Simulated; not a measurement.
Here is the system:

Bi₂S₃:
```
Bi2S3
1.0
    3.99618     0.00000     0.00000
   -1.99809     3.46079     0.00000
    0.00000     0.00000     9.55135
Bi S
2 3
Direct
  0.33333   0.66667   0.19350
  0.66667   0.33333   0.80650
  0.00000   0.00000   0.00000
  0.33333   0.66667   0.65583
  0.66667   0.33333   0.34417
```

This is the PBEsol-relaxed structure.

Task: All from plane-wave PAW PBEsol, unless another level is named. Predict the Poisson's ratio.

Result: 0.27.

Task: And the highest zone-centre frequency (without LO–TO term)?

Result: 261 cm⁻¹.

Space group P-3m1 (La2O3 or Ni2Al3 type). The cell is a constructed one: a structure type filled with these elements; neither database checked (COD, Materials Project) lists it. COD files the formula under space group No. 62. Whether it is the stable phase at ambient conditions was not checked. The cell was relaxed with PBEsol under the symmetry of its start; its stability against distortions is not shown here. Scalar-relativistic: spin–orbit coupling is off unless named, which matters more the heavier the elements.

Potentials: the earlier of the program's two PAW sets. The files were generated under PBE; for other functionals the program regenerates the frozen cores, and for LDA and PBEsol the local potential too.
